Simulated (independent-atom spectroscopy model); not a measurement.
Simulated ion backscattering from a thin film (Rutherford cross sections with L'Ecuyer screening, mean atomic weights, no energy loss or resonances); ideal resolution, and atoms about as light as the ion give no peak. Conditions: 2.3 MeV ⁴He ions, scattering angle 170°.

Problem. Which composition gives this spectrum?

```
energy (keV)  relative intensity
        1754                33.7
        1848                73.6
        2055               100.0
```

In this model the signal per atom, relative to the largest, is 0.225 for the peak at 1754, 0.295 for the peak at 1848, 1.00 for the peak at 2055.

A. Pr₂Ni₃Ge₅
B. Pr₃NiGe₂
C. Pr₃Ni₄Ge₄
D. Pr₂NiGe₆

Solution. A. Assignments: 1754 Ni, 1848 Ge, 2055 Pr. Intensity over signal per atom gives Ni 33.7/0.225 ≈ 150, Ge 73.6/0.295 ≈ 250, Pr 100.0/1.00 ≈ 100, in the ratio 3 : 5 : 2.
